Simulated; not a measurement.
A decomposition energy, worked out: TaSi3

The calculation used DFT PBE, scalar-relativistic, plane waves, PAW. All cells share a 420 eV cutoff and Γ-centred k meshes spaced at most about 0.3 Å⁻¹ (about 0.25 or finer for metals, 2π included). No spin polarisation.

Energies over the elements count from the elements' standard structures at the same level, with no fitted energy shifts.

All energies are static (0 K, no zero-point motion). Spin–orbit coupling, which can matter for Ta, is left out.

A trial structure of TaSi3 (reached from: Ti3Ir type (Pm-3n); relaxed: space group Pm-3n (No. 223), a = 4.934 Å) has a formation energy of 0.104 eV/atom. It holds Si–Si chains (shortest 2.47 Å). At its composition the lowest mixture among the elements and 4 reference phases computed alike (others may be missing) consists of these:

| phase | source | ΔE_f (eV/atom) |
| --- | --- | --- |
| Si (solid) | element | -0.001 |
| TaSi2 (P6_422) | COD | -0.479 |

The lowest database cell of Si (-0.001) lies slightly below the reference, hence the non-zero entry.

Problem. Write the balanced decomposition and find its energy per atom, per formula unit and per mole of formula units.

Solution. Balancing Ta and Si gives TaSi3 → Si + TaSi2. The left side holds 4 atoms, and the products take 1/4 (Si) and 3/4 (TaSi2) of them. The mixture therefore lies at 1/4 × (-0.001) + 3/4 × (-0.479) = -0.360 eV/atom. The reaction energy is -0.360 − (0.104) = -0.464 eV/atom. Times 4 atoms that is -1.856 eV per TaSi3, and times 96.485 it is -179 kJ per mole of TaSi3. Decomposition is downhill, so the trial structure is unstable against this mixture.
